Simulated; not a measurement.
A relaxed structure of ScAg. Space group Pm-3m (No. 221), CsCl type. Computed with PBEsol (plane waves to 420 eV, PAW, scalar-relativistic).

```cif
data_AgSc
_chemical_formula_sum 'Ag1 Sc1'
_space_group_name_H-M_alt 'Pm-3m'
_space_group_IT_number 221
_space_group_name_Hall '-P 4 2 3'
_cell_length_a 3.38271
_cell_length_b 3.38271
_cell_length_c 3.38271
_cell_angle_alpha 90.000
_cell_angle_beta 90.000
_cell_angle_gamma 90.000
loop_
_atom_site_label
_atom_site_type_symbol
_atom_site_symmetry_multiplicity
_atom_site_Wyckoff_symbol
_atom_site_fract_x
_atom_site_fract_y
_atom_site_fract_z
_atom_site_occupancy
Ag1 Ag 1 b 0.50000 0.50000 0.50000 1
Sc1 Sc 1 a 0.00000 0.00000 0.00000 1
```

| Quantity | Value |
|---|---|
| Volume per atom | 19.35 Å³ |
| Density | 6.56 g/cm³ |
| Band gap | no gap (metallic) |
| Density of states at the Fermi level | about 0.83 states/eV/atom (0.05 eV Fermi–Dirac broadening, 14×14×14 k-mesh) |
| Shortest distances | Ag–Sc 2.93 Å; Ag–Ag 3.38 Å; Sc–Sc 3.38 Å |
| k-mesh | 14×14×14 |

Band energies at high-symmetry points (eV from the Fermi level; labels of this space group; no spin-orbit coupling), from −5 eV up to 0.8 eV:

```tsv
point	energies
Γ	-4.75 -4.75 -4.75 0.55 0.55
X	-4.98 -4.98 -4.62 -3.30 -2.46 0.04
M	-4.19 -1.82 -0.01 -0.01
R	-4.17 -4.17 -1.31 -1.31 -1.31
```

No spin polarisation in the result.

It was reached from a disturbed copy of a P4/mmm (No. 123) cell, against which it lies -0.45 eV/atom.
